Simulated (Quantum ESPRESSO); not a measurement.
```
CELL_PARAMETERS angstrom
      4.53313     0.00000     0.00000
      0.00000     4.53313     0.00000
      0.00000     0.00000     4.53313
ATOMIC_POSITIONS crystal
  Na 0.00000 0.50000 0.50000
  Na 0.50000 0.00000 0.50000
  Na 0.50000 0.50000 0.00000
  Br 0.00000 0.00000 0.00000
  O  0.50000 0.50000 0.50000
```
The geometry is a computed Materials Project entry, not a measured one. It is Na3BrO in Pm-3m; whether this form has been observed was not checked. Stability against distortions was not tested.

With PBE (a modified build of Quantum ESPRESSO; gradients by PAW reconstruction on its ground state; JTH PAW datasets, 30 Ha):

| quantity | PBE |
|---|---|
| Vzz Na (a.u.) | -0.451 |

Cores are frozen. Na had no test against all-electron runs. Static lattice: thermal averaging is not included.

### Question
What does the LDA, on its own JTH datasets and the same geometry, give?

### Answer
| quantity | LDA | LDA − PBE |
|---|---|---|
| Vzz Na (a.u.) | -0.432 | +0.020 |
